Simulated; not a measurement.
PtS, in the lowest among the structures calculated here: P4₂/mmc (No. 131), tP4; a = 3.4750 Å, b = 3.4750 Å, c = 6.0674 Å, α = 90.00°, β = 90.00°, γ = 90.00°; Pt 2c (0.000, 0.500, 0.000); S 2e (0.000, 0.000, 0.250). Calculation: PBEsol (plane waves to 420 eV, PAW, scalar-relativistic). Element references, the lowest calculated here: S (Fddd), Pt (Fm-3m).

Total energies (eV/atom, σ → 0; comparable only within this code, potentials and settings):

```json
[
 {"phase": "PtS (P4₂/mmc)", "E (eV/atom)": "-6634.817"},
 {"phase": "S (Fddd)", "E (eV/atom)": "-884.892"},
 {"phase": "Pt (Fm-3m)", "E (eV/atom)": "-12383.821"}
]
```

What is the formation energy of this P4₂/mmc form of PtS from the elements?

E_f = -6634.817 − [1 × (-12383.821) + 1 × (-884.892)] / 2 = -0.46 eV/atom (-0.9 eV per formula unit).

Static energies, no anion corrections, no zero-point energy. Values are rounded to 0.01 eV/atom. Spin-orbit coupling is missing from these energies, which matters for elements this heavy. The compounds carry no spin polarisation.
